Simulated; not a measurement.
Input and command of a calculation (plane waves; scalar-relativistic PAW potentials unless the input names others):

```yaml
crystal:
  lattice:
    - [3.7517127602, 0.0, 0.0]
    - [-1.8758563801, 3.249078558, 0.0]
    - [0.0, 0.0, 6.2152019455]
  atoms:
    - { symbol: Si, position: [0.6666666667, 0.3333333333, 0.873989218] }
    - { symbol: Si, position: [0.3333333333, 0.6666666667, 0.373989218] }
    - { symbol: Ge, position: [0.6666666667, 0.3333333333, 0.501009782] }
    - { symbol: Ge, position: [0.3333333333, 0.6666666667, 0.001009782] }
basis:
  ecutwfc: 420
kpoints:
  mp_grid: { grid: [12, 12, 6] }
hamiltonian:
  xc: pbe
scf:
  occupations: { method: gaussian, width: 0.01 }
  max_iter: 60
output:
  forces: true
  eigenvalues: true
  stress: true
total_charge: 0.5
```

```bash
dft run input.yaml --threads 1 --pin off --max-ram 3072MiB --backend cpu --events-out ev --progress --plain --runs-dir out
```

Abridged log:
```
Basis set: ecut = 420 eV, 1509 PW (Γ), exchange–correlation on 54×54×90 points (8 copies of the dense FFT grid, shifted against one another)
Bands: 22, of which v1, the nominal top of the filled ones, is band 18 counted from 1 (17 counted from 0)
Symmetry: 12 space group operations
k-points: 76 of 864 (time reversal used)
SCF iter   1: F=—  HF=-9865.640707 eV  |F-HF|=—  |Δ(HF+E_count)|=         —  Δρ=4.26e-2  dr2=1.12e0  ethr=1.77e-3  ⟨swp⟩=6.4  Hψ=8211  notcnv=0
SCF iter   2: F=—  HF=-9865.209246 eV  |F-HF|=—  |Δ(HF+E_count)|=   4.31e-1  Δρ=1.56e-2  dr2=1.77e-1  ethr=1.77e-3  ⟨swp⟩=2.0  Hψ=3928  notcnv=0  defer=24
SCF iter   3: F=—  HF=-9865.118180 eV  |F-HF|=—  |Δ(HF+E_count)|=   9.11e-2  Δρ=6.28e-3  dr2=2.79e-2  ethr=4.98e-4  ⟨swp⟩=2.1  Hψ=3135  notcnv=0  defer=24
SCF iter   4: F=—  HF=-9865.108936 eV  |F-HF|=—  |Δ(HF+E_count)|=   9.24e-3  Δρ=9.53e-4  dr2=7.10e-4  ethr=7.85e-5  ⟨swp⟩=2.2  Hψ=3318  notcnv=0  defer=24
SCF iter   5: F=—  HF=-9865.109719 eV  |F-HF|=—  |Δ(HF+E_count)|=   7.83e-4  Δρ=1.64e-4  dr2=3.38e-5  ethr=2.00e-6  ⟨swp⟩=2.0  Hψ=3296  notcnv=0  defer=24
SCF iter   6: F=—  HF=-9865.109738 eV  |F-HF|=—  |Δ(HF+E_count)|=   1.90e-5  Δρ=6.31e-5  dr2=4.25e-6  ethr=9.51e-8  ⟨swp⟩=2.0  Hψ=3005  notcnv=0  defer=24
SCF iter   7: F=-9865.109744 eV  HF=-9865.109744 eV  |F-HF|=1.07e-7  |Δ(HF+E_count)|=   5.58e-6  Δρ=9.22e-6  dr2=5.77e-8  ethr=2.82e-10  ⟨swp⟩=4.9  Hψ=8478  notcnv=0
SCF 1 converged in 7 iterations: F = -9865.109744 eV  dr2 = 5.77e-8
SCF converged after 7 iterations
Free energy (F): -9865.109744 eV
Harris-Foulkes:  -9865.109744 eV  (|F-HF|=1.07e-7)
Internal energy: -9865.109620 eV  (E = F + TS)
E sigma→0 (E₀):  -9865.109682 eV
Entropy (-TS):   -0.000124 eV (-0.031 meV/atom)
Fermi energy:    7.946136 eV
--- Forces (eV/Å), atoms counted from 1 ---
  atom   1  Si     0.00000000     0.00000000    -0.27664852
  atom   2  Si     0.00000000     0.00000000    -0.27664852
  atom   3  Ge     0.00000000     0.00000000     0.27664495
  atom   4  Ge     0.00000000     0.00000000     0.27664495
--- Stress (GPa, compression-positive) ---
       17.291677       0.000000       0.000000
        0.000000      17.291677       0.000000
        0.000000       0.000000      17.389027
  P = ⅓ Tr σ = 17.3241 GPa (173.241 kbar)
```

Problem. Find the fault.

Solution. The fault is a net charge on a solid that should be neutral, 0.5 electrons a cell too few, offset by a uniform background, so that energy and pressure hang on that convention (total_charge: not typed → 0.5, the first being the value of the sound run). Setting it back cures it. The run converged all the same, with a total energy on another zero, pressure 17.32 GPa (with the neutralising background of the charged cell), largest force 0.277 eV/Å, no gap on the mesh, so convergence alone doesn't show that an input is right. A reference run on usual settings, whose relaxation ended at this geometry, converged, and the end of its own relaxation has pressure 14.99 GPa, largest force 0.000 eV/Å, gap on the mesh 0.23 eV (its cell was held, or driven to that pressure on purpose).

It took 3.3 s on 1 thread of AMD EPYC 9R45 96-Core Processor (Zen 5) (shared host), peak memory 0.44 GiB.